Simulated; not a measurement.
# What DFT gives for GdSi$_{2}$Os$_{2}$

```yaml
crystal:
  lattice:
    - [0.00000, 4.10991, 0.00000]
    - [4.10991, 0.00000, 0.00000]
    - [2.05496, 2.05496, -4.88174]
  atoms:
    - { symbol: Gd, position: [0.00000, 0.00000, 0.00000] }
    - { symbol: Si, position: [0.36970, 0.36970, 0.26060] }
    - { symbol: Si, position: [0.63030, 0.63030, 0.73940] }
    - { symbol: Os, position: [0.75000, 0.25000, 0.50000] }
    - { symbol: Os, position: [0.25000, 0.75000, 0.50000] }
```

Method: PBEsol, non-collinear spin; PAW, plane waves to 420 eV, 5×5×5 Γ-centred mesh, fermi-dirac occupations (width 0.1 eV), atoms fixed.

Magnetic state (reached from a saved solution, and it need not be the lowest): Gd1 along (-0.68, 0.71, -0.19).

Which element gives electrons and which takes them?

Bader charges in e: Gd +1.53, Si +0.65, Os -1.41. In the mean Gd gives up most and Os takes most.

What happens at the Fermi level?

It is a metal, with about 2.6 states/eV a cell as the mean within 0.25 eV of the Fermi level, mostly Os d (54 %) and Gd d (21 %).

How large are the moments?

Gd1 7.01 μB of spin moment in Bader basins; net size 7.07 μB a cell.

Is it stable against the elements?

-0.73 eV an atom against the elements' usual phases (free molecules for gases, crystals otherwise, with no correction for O₂ or N₂), so it is bound against them; other compounds may still compete. Relaxing would lower it.

Is the cell too large or too small?

The pressure is 2.2 GPa (compression positive), so with the atoms held at these fractions the cell would first expand. The principal stresses -0.4, 3.5, 3.5 GPa differ, so its shape would change too.

Origin: a known structure type with other elements, at an estimated volume, so it need not be a known compound. Caveats: the k mesh is coarse if the cell is a metal; f shells without a U or exact exchange are poorly placed.

Time and hardware: the run behind this (5 atoms in its input) took 2.1 min of wall time on 2 threads (processor not recorded). The program was a development build.
